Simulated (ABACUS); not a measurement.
Consider a self-consistent single point of SnTe (Fm-3m, 8 atoms in the cell; from Materials Project mp-1883, changed as shown).

```yaml
crystal:
  lattice:
    - [6.24420, 0.00000, 0.00000]
    - [0.00000, 6.24420, 0.00000]
    - [0.00000, 0.00000, 6.24420]
  atoms:
    - { symbol: Sn, position: [0.00000, 0.00000, 0.00000] }
    - { symbol: Sn, position: [0.00000, 0.50000, 0.50000] }
    - { symbol: Sn, position: [0.50000, 0.00000, 0.50000] }
    - { symbol: Sn, position: [0.50000, 0.50000, 0.00000] }
    - { symbol: Te, position: [0.50000, 0.00000, 0.00000] }
    - { symbol: Te, position: [0.50000, 0.50000, 0.50000] }
    - { symbol: Te, position: [0.00000, 0.00000, 0.50000] }
    - { symbol: Te, position: [0.00000, 0.50000, 0.00000] }
```

All values come from this method and carry its errors: PBE, PseudoDojo 0.5 standard norm-conserving PBE (tails mended) pseudopotentials (plane waves; ABACUS 3.10.1).

ABACUS settings:

* **KPT**: Gamma 4 4 4 0 0 0
* **basis_type**: pw
* **dft_functional**: PBE
* **ecutwfc**: 82.3 Ry
* **smearing_method**: fd
* **smearing_sigma**: 0.00734986 Ry
* **potentials**: PseudoDojo 0.5 standard norm-conserving PBE (tails mended)
* **symmetry**: 1
* **symmetry_prec**: 1e-05
* **ks_solver**: dav
* **scf_nmax**: 100
* **scf_thr**: 1.0e-09 Ry
* **mixing_type**: broyden
* **mixing_beta**: 0.7

Results:

```
Property                                                  Result
------------------------------------------------  --------------
Number of valence electrons                                  120
Number of bands                                               73
Number of k-points after the program's reduction              10
Number of plane waves (most at a k-point)                  20762
Number of SCF iterations                                       8
FFT grid                                            72 × 72 × 72
Free energy E − TS                                -19988.6496 eV
Pressure                                                3.47 GPa
```

Stress (GPa, positive for compression):
```
3.47  0.00  0.00
0.00  3.47  0.00
0.00  0.00  3.47
```

For comparison: a first run was changed to give this one (lattice scaled by 0.98), and from it to this one the free energy rises by 23.0 meV/atom and the pressure goes from 0.52 to 3.47 GPa.

Spin-orbit coupling is left out, which matters for bands and gaps with elements this heavy. The structure comes from a collection of computed structures, made at another level of theory; the collection holds predicted forms beside known ones. No clean gap shows at this smearing width and mesh (spacing up to 0.25 Å⁻¹); the mesh is coarse for partly filled bands, so the values carry mesh errors. Semi-local functionals can close small gaps.

Cost on one core: roughly 6 core-minutes.

“Tails mended”: in these copies of the files the far tail of each local potential was reset to the Coulomb form.
